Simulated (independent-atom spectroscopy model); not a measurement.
## X-ray reflectivity of Zr / Au / SiC

Model calculation of the specular X-ray reflectivity by Parratt recursion with Névot-Croce roughness and Henke factors; no beam divergence or background; θ is the grazing angle of incidence, not 2θ. Photon energy 10000 eV; layers from the top.

```
layer  density (g/cm³)  thickness (nm)  roughness of its top (nm)
   Zr             6.24            10.6                       0.71
   Au            18.67            13.9                       0.71
  SiC             3.21       substrate                       0.37
```

(θ (°), log₁₀ R): (0.080, -0.01), (0.110, -0.02), (0.140, -0.02), (0.170, -0.03), (0.200, -0.04), (0.230, -0.05), (0.260, -0.07), (0.290, -0.10), (0.320, -0.18), (0.350, -0.31), (0.380, -0.32), (0.410, -0.27), (0.440, -0.36), (0.470, -0.78), (0.500, -1.87), (0.530, -1.44), (0.560, -1.46), (0.590, -1.59), (0.620, -1.71), (0.650, -2.14), (0.680, -3.45), (0.710, -2.20), (0.740, -1.87), (0.770, -1.93), (0.800, -2.27), (0.830, -2.93), (0.860, -3.27), (0.890, -3.22), (0.920, -3.31), (0.950, -2.95), (0.980, -2.65), (1.010, -2.60), (1.040, -2.83), (1.070, -3.43), (1.100, -4.35), (1.130, -3.51), (1.160, -3.30), (1.190, -3.35), (1.220, -3.41), (1.250, -3.38)

The reflectivity stays below one half from 0.44° on. Away from its ends the grid shows 7 minima deeper than 0.02 in log₁₀ R, and log₁₀ R is -3.4 at 1.25°.
